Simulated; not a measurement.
CaO:
```yaml
crystal:
  lattice:
    - [0.00000, 2.39770, 2.39770]
    - [2.39770, 0.00000, 2.39770]
    - [2.39770, 2.39770, 0.00000]
  atoms:
    - { symbol: Ca, position: [0.00000, 0.00000, 0.00000] }
    - { symbol: O, position: [0.50000, 0.50000, 0.50000] }
```

Relaxed with r²SCAN.

Give charges and volumes of the independent atoms from Bader basins, with the unnamed program at the r²SCAN level (PAW).



```tsv
atom	Bader charge (e)	Bader volume (Å³)
Ca1	+1.52	11.6
O2	-1.52	15.9
```

Space group Fm-3m (rock salt). Symmetry was held in the r²SCAN relaxation; phonons on a q-mesh show no instability.

Potentials: the earlier of the program's two PAW sets. The files were generated under PBE; for other functionals the program regenerates the frozen cores, and for LDA and PBEsol the local potential too.
